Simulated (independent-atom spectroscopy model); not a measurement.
X-ray reflectivity of Fe / InSb / NiO / VO₂ / Si

Model calculation of the specular X-ray reflectivity by Parratt recursion with Névot-Croce roughness and Henke factors; no beam divergence or background; θ is the grazing angle of incidence, not 2θ. Photon energy 10000 eV; layers from the top.

```tsv
layer	density (g/cm³)	thickness (nm)	roughness of its top (nm)
Fe	7.44	6.59	0.66
InSb	5.58	6.57	0.83
NiO	6.06	2.63	0.24
VO₂	4.27	3.51	0.21
Si	2.33	substrate	0.84
```

(θ (°), log₁₀ R): (0.090, -0.02), (0.130, -0.04), (0.170, -0.05), (0.210, -0.08), (0.250, -0.15), (0.290, -0.40), (0.330, -0.86), (0.370, -0.88), (0.410, -1.05), (0.450, -1.43), (0.490, -1.95), (0.530, -2.34), (0.570, -2.50), (0.610, -2.53), (0.650, -2.61), (0.690, -2.90), (0.730, -3.43), (0.770, -3.14), (0.810, -2.79), (0.850, -2.76), (0.890, -2.98), (0.930, -3.56), (0.970, -4.46), (1.010, -3.80), (1.050, -3.61), (1.090, -3.78), (1.130, -4.32), (1.170, -5.13), (1.210, -4.52), (1.250, -4.29), (1.290, -4.37), (1.330, -4.64), (1.370, -4.93), (1.410, -4.92), (1.450, -4.82), (1.490, -4.89), (1.530, -5.23), (1.570, -6.24), (1.610, -5.94), (1.650, -5.27), (1.690, -5.11), (1.730, -5.22), (1.770, -5.62), (1.810, -6.01), (1.850, -5.58), (1.890, -5.30), (1.930, -5.26), (1.970, -5.39), (2.010, -5.65), (2.050, -5.81), (2.090, -5.71), (2.130, -5.62), (2.170, -5.64), (2.210, -5.78), (2.250, -5.98), (2.290, -6.11), (2.330, -6.10), (2.370, -6.11), (2.410, -6.19), (2.450, -6.38)

The reflectivity stays below one half from 0.29° on. Away from its ends the grid shows 7 minima deeper than 0.02 in log₁₀ R, and log₁₀ R is -6.4 at 2.45°.
